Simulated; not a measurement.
BiPt (NiAs type)

```
BiPt
1.0
    4.42671     0.00000     0.00000
   -2.21335     3.83364     0.00000
    0.00000     0.00000     5.57471
Bi Pt
2 2
Direct
  0.33333   0.66667   0.25000
  0.66667   0.33333   0.75000
  0.00000   0.00000   0.50000
  0.00000   0.00000   0.00000
```

In this cell atom 1 (Bi, nearest neighbour Pt at 2.911 Å; its periodic images, 4.4 Å or more away, move with it) is moved by s towards the nearest neighbour, unit vector (-0.760, 0.439, -0.479); all other atoms and the cell stay fixed.

Computed with PBE (plane waves to 420 eV, PAW, scalar-relativistic). k mesh 10×10×7 (Γ-centred), Fermi-Dirac smearing 0.05 eV. The energy includes the smearing's −TS. With partly filled bands, energies and forces of such displacements shift with the k mesh and the smearing. BiPt is run without spin polarisation. BiPt was relaxed with its symmetry unable to fall. Spin-orbit coupling is left out, though Bi and Pt are heavy. The zero of ΔE is the undisplaced structure. The last digit holds for this mesh only.

```
s (Å)   ΔE (meV/cell)
------  -------------
-0.580          816.1
-0.464          521.7
-0.348          294.7
-0.232       withheld
-0.116           33.7
0.000             0.0
0.116            37.4
0.232           163.0
0.348           408.6
0.464           829.6
0.580          1518.4
```

Task: Fit a polynomial form (powers 2, 3, 4) to the given rows and predict ΔE at s = -0.232.

Result: Least squares on the 10 given rows: ΔE = (2560)·s² + (1731)·s³ + (2703)·s⁴, in meV/cell with s in Å; root-mean-square residual 12.73 meV/cell. At -0.232 the fit gives 124.0 meV/cell; the calculation gives 132.3 meV/cell, so the interpolation is off by -8.3 (-6.3 %). The quadratic term alone would give 137.8 meV/cell.

(A displaced cell: forces are minus the slopes of the energy, force constants its curvatures, and phonons follow from these.)
